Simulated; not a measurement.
Ca$_{3}$PN (anti-perovskite)

Space group Pm-3m (No. 221); a = 4.6993 Å, b = 4.6993 Å, c = 4.6993 Å, α = 90.00°, β = 90.00°, γ = 90.00°

```csv
atom,site,symmetry,x,y,z
Ca,3c,4/mm.m,0.0000,0.5000,0.5000
P,1a,m-3m,0.0000,0.0000,0.0000
N,1b,m-3m,0.5000,0.5000,0.5000
```

This relaxed cell (volume V₀) is scaled evenly in all directions, its shape held. Symmetry pins the atoms to their sites.

Method: r2SCAN (plane waves to 500 eV, PAW, scalar-relativistic). k mesh 7×7×7 (Γ-centred), Fermi-Dirac smearing 0.05 eV. E stands for the smeared free energy. Compression counts positive. Ca3PN was relaxed with its symmetry unable to fall. The zero of ΔE is the relaxed starting cell.

Problem. What ΔE (meV/atom) and P (GPa) does the calculation give at V/V₀ = 0.925, 0.950, 0.975, 1.025, 1.050, 1.100?

Solution. 
```
V/V₀   ΔE (meV/atom)  P (GPa)
-----  -------------  -------
0.925           28.4     6.26
0.950           12.1     3.90
0.975            2.9     1.82
1.025            2.7    -1.62
1.050           10.3    -3.04
1.100           37.9    -5.39
```

(A scan under strain: stresses follow from slopes of the energy per volume, elastic moduli from its curvatures.)
